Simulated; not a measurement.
**Ca$_{2}$SiSe$_{4}$ (I-42m) at 2 levels of theory**

One geometry, relaxed with PBE; plane waves with PAW potentials, scalar-relativistic. No spin polarisation. Gaps are the least over mesh and band path; pressure is positive in compression.

```
CELL_PARAMETERS angstrom
-3.51853 3.51853 4.83119
3.51853 -3.51853 4.83119
3.51853 3.51853 -4.83119
ATOMIC_POSITIONS crystal
Ca 0.75000 0.25000 0.50000
Ca 0.25000 0.75000 0.50000
Si 0.00000 0.00000 0.00000
Se 0.31516 0.31516 0.40761
Se 0.68484 0.09245 0.00000
Se 0.90755 0.90755 0.59239
Se 0.09245 0.68484 0.00000
```

| level | cutoff (eV) | k mesh | gap (eV) | pressure (GPa) |
| --- | --- | --- | --- | --- |
| PBE | 420 | 6×6×6 | 2.38 | 0.0 |

Task: What comes out on the same cell with r2SCAN?

Result:
```csv
level,cutoff (eV),k mesh,gap (eV),pressure (GPa)
r2SCAN,500,6×6×6,2.78,-0.8
```

The cell was found from a structure generator's guess, not taken from experiment.

Wall-clock times with 7 atoms in the input, where recorded: PBE cell relaxation, 95 s; PBE single point, 4.1 min; r2SCAN single point, 6.8 min. They ran on one thread of Arm Neoverse V2. Each time covers all that its run computed. The hosts were shared, and the program was a development build.
